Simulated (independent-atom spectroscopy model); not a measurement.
**Electron backscattering and penetration of Sm₅Co₂**

Material: Sm₅Co₂, density 7.939 g/cm³ (from a DFT-relaxed cell). Simulated by single-scattering Monte Carlo in a thick homogeneous target (6000 tracks per energy, so values carry statistical noise): Dirac partial-wave elastic cross sections of free atoms and continuous slowing down by the Joy-Luo formula, without straggling or secondary electrons. Tracks are followed down to 3 % of the beam energy or 100 eV, whichever is larger.

Input settings:

```yaml
task: "sem"
elements: ["Sm", "Co"]
counts: [5, 2]
density: 7.939   # g/cm^3
beam_energy: [7, 20, 30]   # keV
tilt: 30   # deg
```

Beam tilt 30° from the normal.

| beam (keV) | backscatter coefficient | mean exit energy / beam energy | depth holding 99 % of tracks (nm) | median deposition depth (nm) | radius holding 90 % of exits (nm) |
| --- | --- | --- | --- | --- | --- |
| 7 | 0.44 | 0.75 | 230 | 65 | 120 |
| 20 | 0.46 | 0.77 | 1200 | 340 | 640 |
| 30 | 0.47 | 0.77 | 2300 | 640 | 1200 |

Run: 1.9 s of CPU time on 1 thread of Intel(R) Xeon(R) Processor @ 2.60GHz (shared host), peak memory 0.87 GiB.
